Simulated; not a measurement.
A run. Input:

Input:
```yaml
crystal:
  lattice:
    - [-1.7152102399, 1.7152102399, 1.7152102399]
    - [1.7152102399, -1.7152102399, 1.7152102399]
    - [1.7152102399, 1.7152102399, -1.7152102399]
  atoms:
    - { symbol: Li, position: [0.0, 0.0, 0.0] }
kpoints:
  mp_grid: { grid: [17, 17, 17] }
basis: { xc_grid: 2 }
hamiltonian:
  xc: pbe
  pseudopotentials: { kind: paw }
scf:
  occupations: { method: gaussian, width: 0.1 }
relax:
  f_tol: 0.002
  max_steps: 60
  cell: { stress_tol: 0.008 }
output: { eigenvalues: true }
```

Output (shortened):

```
Pseudopotential: Li, paw, valence charge 3
Functional definition: PBE
Crystal: 1 atoms, lattice volume = 20.184 Å³
Basis set: ecut = 420 eV, 381 PW (Γ), exchange–correlation on 40×40×40 points (8 copies of the dense FFT grid, shifted against one another)
Bands: 6, of which v1, the nominal top of the filled ones, is band 2 counted from 1 (1 counted from 0)
Symmetry: 48 space group operations
Space group: Im-3m (ITA 229), of the structure as read, at distance tolerance 2.7e-5 Å
k-points: 165 of 4913
SCF iter   1: F=—  HF=-204.686743 eV  |F-HF|=—  |Δ(HF+E_count)|=         —  Δρ=1.34e-4  dr2=2.65e-6  ethr=1.77e-3  ⟨swp⟩=4.0  Hψ=7779  notcnv=0
preconditioner: auto → none
SCF iter   2: F=—  HF=-204.686732 eV  |F-HF|=—  |Δ(HF+E_count)|=   1.09e-5  Δρ=6.67e-5  dr2=6.74e-7  ethr=8.85e-8  ⟨swp⟩=2.0  Hψ=2547  notcnv=0
iter 3 did not close the SCF: its close was put off for the readings that it lacked (scf_convergence_deferred on its scf_iter line)
SCF iter   3: F=-204.686732 eV  HF=-204.686732 eV  |F-HF|=6.07e-9  |Δ(HF+E_count)|=   5.77e-8  Δρ=4.97e-6  dr2=2.20e-9  ethr=2.25e-8  ⟨swp⟩=2.0  Hψ=1180  notcnv=0
iter 4 did not close the SCF: its close was put off for the readings that it lacked (scf_convergence_deferred on its scf_iter line)
SCF iter   4: F=-204.686732 eV  HF=-204.686732 eV  |F-HF|=1.31e-10  |Δ(HF+E_count)|=   6.43e-9  Δρ=6.59e-7  dr2=4.81e-11  ethr=7.32e-11  ⟨swp⟩=2.5  Hψ=1186  notcnv=0
iter 5 did not close the SCF: its close was put off for the readings that it lacked (scf_convergence_deferred on its scf_iter line)
SCF iter   5: F=-204.686732 eV  HF=-204.686732 eV  |F-HF|=1.99e-13  |Δ(HF+E_count)|=  1.37e-10  Δρ=5.68e-8  dr2=2.63e-13  ethr=1.60e-12  ⟨swp⟩=2.0  Hψ=1100  notcnv=0
SCF iter   6: F=-204.686732 eV  HF=-204.686732 eV  |F-HF|=5.68e-14  |Δ(HF+E_count)|=  1.42e-13  Δρ=1.04e-9  dr2=1.38e-16  ethr=1.00e-12  ⟨swp⟩=1.7  Hψ=3046  notcnv=0
SCF 1 converged in 6 iterations: F = -204.686732 eV  dr2 = 1.38e-16
relax step   1: F+E_penalty+E_count = -204.68673209 eV  Δ(F+E_penalty+E_count) = +0.000e0 eV  max|allowed force component| = 0.000e0 eV/Å  Δτ_max = 0.0000 Å  P = +0.056 GPa  Ω = 20.184 Å³  (6 SCF iters, dr2 threshold 1.00e-7 eV, accepted)
Crystal: 1 atoms, lattice volume = 20.222 Å³
iter 1 solved again at ethr=9.29e-10 eV; its pass at ethr=3.10e-3 eV (dr2=2.79e-8 eV) is discarded
SCF iter   1: F=—  HF=-204.686747 eV  |F-HF|=—  |Δ(HF+E_count)|=         —  Δρ=1.05e-5  dr2=2.69e-8  ethr=9.29e-10  ⟨swp⟩=2.0  Hψ=10024  notcnv=0
preconditioner: auto → none
SCF iter   2: F=-204.686742 eV  HF=-204.686742 eV  |F-HF|=1.44e-8  |Δ(HF+E_count)|=   5.59e-6  Δρ=5.38e-6  dr2=6.47e-9  ethr=2.60e-10  ⟨swp⟩=2.0  Hψ=2978  notcnv=0
SCF 2 converged in 2 iterations: F = -204.686742 eV  dr2 = 6.47e-9
relax step   2: F+E_penalty+E_count = -204.68674184 eV  Δ(F+E_penalty+E_count) = -9.749e-6 eV  max|allowed force component| = 0.000e0 eV/Å  Δτ_max = 0.0000 Å  P = +0.030 GPa  Ω = 20.222 Å³  energy of the carried Pulay correction = -2.630e-7 eV  (2 SCF iters, …
Crystal: 1 atoms, lattice volume = 20.266 Å³
iter 1 solved again at ethr=2.50e-9 eV; its pass at ethr=3.10e-3 eV (dr2=7.51e-8 eV) is discarded
SCF iter   1: F=—  HF=-204.686751 eV  |F-HF|=—  |Δ(HF+E_count)|=         —  Δρ=1.75e-5  dr2=7.32e-8  ethr=2.50e-9  ⟨swp⟩=2.3  Hψ=10011  notcnv=0
preconditioner: auto → none
SCF iter   2: F=—  HF=-204.686746 eV  |F-HF|=—  |Δ(HF+E_count)|=   5.84e-6  Δρ=9.00e-6  dr2=1.81e-8  ethr=2.44e-9  ⟨swp⟩=2.5  Hψ=1242  notcnv=0
SCF iter   3: F=-204.686746 eV  HF=-204.686746 eV  |F-HF|=1.08e-11  |Δ(HF+E_count)|=   3.69e-8  Δρ=2.67e-7  dr2=6.82e-12  ethr=7.52e-11  ⟨swp⟩=2.0  Hψ=2975  notcnv=0
SCF 3 converged in 3 iterations: F = -204.686746 eV  dr2 = 6.82e-12
relax step   3: F+E_penalty+E_count = -204.68674555 eV  Δ(F+E_penalty+E_count) = -3.713e-6 eV  max|allowed force component| = 0.000e0 eV/Å  Δτ_max = 0.0000 Å  P =  0.000 GPa  Ω = 20.266 Å³  energy of the carried Pulay correction = -5.702e-7 eV  (3 SCF iters, …
Crystal: 1 atoms, lattice volume = 20.266 Å³
iter 1 solved again at ethr=1.29e-10 eV; its pass at ethr=3.10e-3 eV (dr2=3.87e-9 eV) is discarded
SCF iter   1: F=—  HF=-204.686752 eV  |F-HF|=—  |Δ(HF+E_count)|=         —  Δρ=9.58e-7  dr2=5.06e-11  ethr=1.29e-10  ⟨swp⟩=3.3  Hψ=11034  notcnv=0
preconditioner: auto → none
SCF iter   2: F=—  HF=-204.686746 eV  |F-HF|=—  |Δ(HF+E_count)|=   5.70e-6  Δρ=3.59e-7  dr2=5.97e-12  ethr=1.69e-12  ⟨swp⟩=2.4  Hψ=1322  notcnv=0
SCF iter   3: F=—  HF=-204.686746 eV  |F-HF|=—  |Δ(HF+E_count)|=  8.41e-12  Δρ=2.10e-7  dr2=2.02e-12  ethr=1.99e-13 (applied; sched 1.00e-12)  ⟨swp⟩=1.1  Hψ=1000  notcnv=0
SCF iter   4: F=-204.686746 eV  HF=-204.686746 eV  |F-HF|=2.84e-14  |Δ(HF+E_count)|=  5.74e-12  Δρ=3.24e-8  dr2=5.21e-14  ethr=1.00e-12  ⟨swp⟩=2.0  Hψ=2973  notcnv=0
SCF 4 converged in 4 iterations: F = -204.686746 eV  dr2 = 5.21e-14
relax step   4: F+E_penalty+E_count = -204.68674604 eV  Δ(F+E_penalty+E_count) = -4.876e-7 eV  max|allowed force component| = 0.000e0 eV/Å  Δτ_max = 0.0000 Å  P =  0.000 GPa  Ω = 20.266 Å³  stress off target by 4.46e-4 GPa  SCF on the basis re-selected at …
basis re-selected at this cell: Δ(F+E_penalty+E_count) = -4.876e-7 eV, ΔP =  0.000 GPa vs the last step
SCF converged after 4 iterations
Stability not checked: this state was not tested for a lower state beside it, because too few of the mixer's solves of this state at the end of the SCF gave a …
Free energy (F): -204.686746 eV
Harris-Foulkes:  -204.686746 eV  (|F-HF|=2.84e-14)
Internal energy: -204.683912 eV  (E = F + TS)
E sigma→0 (E₀):  -204.685329 eV
Entropy (-TS):   -0.002834 eV (-2.834 meV/atom)
Fermi energy:    1.044024 eV
--- Per-component energies (eV) ---
  E_band       = -91.308172
  E_kinetic    = 21.203828
  E_local      = -132.154935  (includes V_loc(G=0)·N_el)
  E_nonlocal   = -33.243722
  E_hartree    = 39.240293
  E_xc         = -10.067491
  E_vxc        = -12.959494  (∫ρ·V_xc dr)
  E_paw        = -21.011296  (= ΣΔE_a)
  E_vpaw       = -12.634435  (= ΣTr[D̂ρ^β])
  E_aug_tail   = 0.000003  (compensation charges beyond the density's cutoff)
  E_ewald      = -68.650592
  E_smearing   = -0.002834  (= −TS)
  E_closure    = 0.000000  (closes the sum)
  Σ components = -204.686746   (vs F -204.686746, Δ=0.00e0)
  [band-id]    e_kinetic+e_local+e_nonlocal+2·e_hartree+e_vxc+e_vpaw+e_augmentation_tail = -91.308170   (vs E_band -91.308172, Δ=2.41e-6)
--- Forces (eV/Å), atoms counted from 1 ---
  atom   1  Li     0.00000000     0.00000000     0.00000000
  max |Σ_I F_I| component: 0.0 eV/Å
--- Stress (GPa, compression-positive) ---
       -0.000446       0.000000       0.000000
        0.000000      -0.000446       0.000000
        0.000000       0.000000      -0.000446
  P = ⅓ Tr σ = -0.0004 GPa (-0.004 kbar)
--- Band table (eV; the first three rows and the last of 165) ---
  k-point 0: bands = ["-45.4904", "-2.5503", "15.6327", "15.6327", "15.6327", "20.3967"]
  k-point 1: bands = ["-45.4897", "-2.4847", "15.1879", "15.2942", "15.5174", "19.3227"]
  k-point 2: bands = ["-45.4879", "-2.2876", "13.8726", "14.5529", "15.1877", "18.2936"]
  k-point 164: bands = ["-45.4580", "6.0401", "6.5892", "6.5892", "8.8435", "9.3666"]
--- Relaxed structure (3 steps of the walk, 3 accepted, 1 SCFs on fresh bases) ---
  F+E_penalty+E_count = -204.68674604 eV   max|allowed force component| = 0.000e0 eV/Å   (the final SCF, on the basis selected at the relaxed cell)
  cell:  # Å, volume = 20.2656 Å³
    - [-1.7175126714311608, 1.7175126714311608, 1.7175126714311608]
    - [1.7175126714311608, -1.7175126714311608, 1.7175126714311608]
    - [1.7175126714311608, 1.7175126714311608, -1.7175126714311608]
  atoms:
    - { symbol: Li, position: [0.0, 0.0, 0.0] }
```

Cost: around 9 core-seconds (rough) on shared cores.

Symmetry was held in the PBE relaxation.

Potentials: the later of the program's two PAW sets.

The program is a plane-wave DFT code.
